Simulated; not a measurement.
Consider the following.

CeTaN3:
```yaml
crystal:
  lattice:
    - [4.01603, 0.00000, 0.00000]
    - [0.00000, 4.01603, 0.00000]
    - [0.00000, 0.00000, 4.01603]
  atoms:
    - { symbol: Ce, position: [0.00000, 0.00000, 0.00000] }
    - { symbol: Ta, position: [0.50000, 0.50000, 0.50000] }
    - { symbol: N, position: [0.50000, 0.50000, 0.00000] }
    - { symbol: N, position: [0.50000, 0.00000, 0.50000] }
    - { symbol: N, position: [0.00000, 0.50000, 0.50000] }
```

This is the PBEsol-relaxed structure.

Q: All from plane-wave PAW PBEsol, unless another level is named. Estimate the Young's modulus.

A: 294 GPa.

Q: And the highest zone-centre frequency?

A: 729 cm⁻¹.

Space group Pm-3m (cubic perovskite). The start of the workflow was typed in or built on a structure type; neither database checked (COD, Materials Project) lists it. Whether it is the stable phase at ambient conditions was not checked. The cell was relaxed with PBEsol under the symmetry of its start. At this level the phase is dynamically unstable (imaginary phonons). The workflow began spin-polarised and lost its moments. The 4f shell is in the valence. No Hubbard U is applied. As this level gives no gap, phonon frequencies hold no LO–TO term and depend on the k-mesh and smearing (Fermi–Dirac, 0.1 eV here). On the denser mesh and wider smearing of the elastic run this cell carries a stress of 0.3 GPa. Spin–orbit coupling is left out wherever it is not named.

Potentials: the earlier of the program's two PAW sets. The files were generated under PBE; for other functionals the program regenerates the frozen cores, and for LDA and PBEsol the local potential too.
